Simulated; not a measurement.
MgO in space group P-6m2 (No. 187; Mg on 1a, O on 1f) at seven volumes, HSE06 in a plane-wave PAW code, shape and atoms relaxed at each. One row is withheld.

| V (Å³/atom) | P (GPa) | gap on the k-mesh (eV) |
|---|---|---|
| 8.761 | 17.57 | 5.84 |
| 9.050 | ? | ? |
| 9.338 | 4.99 | 5.22 |
| 9.627 | -0.01 | 4.94 |
| 9.916 | -4.28 | 4.68 |
| 10.205 | -7.98 | 4.43 |
| 10.494 | -11.15 | 4.20 |

**Question.** Fit the shown pressures and predict the withheld one.

**Answer.** P = (3/2)B₀(x^(7/2) − x^(5/2))[1 + (3/4)(B′ − 4)(x − 1)] with x = (V₀/V)^(2/3). Least squares on the six rows gives V₀ = 9.627 Å³/atom, B₀ = 154 GPa, B′ = 4.06. At V = 9.050, x = 1.0421 and P = 10.79 GPa. The run itself gave 10.80 GPa.

**Question.** Do the same for the gap.

**Answer.** A parabola in y = ln(V/V₀) gives E_g = 4.94 + (-9.0)y + (5)y² eV; at y = -0.0618 that is 5.52 eV. The run gave 5.52 eV.

A made-up cell: these elements were put on the sites of a structure type; the Crystallography Open Database copy checked does not list it. It is not the phase usual at ambient conditions (space group No. 225). The HSE06 relaxation kept the symmetry of its start; whether a distortion lowers the energy is not shown.

Potentials: the later of the program's two PAW sets.
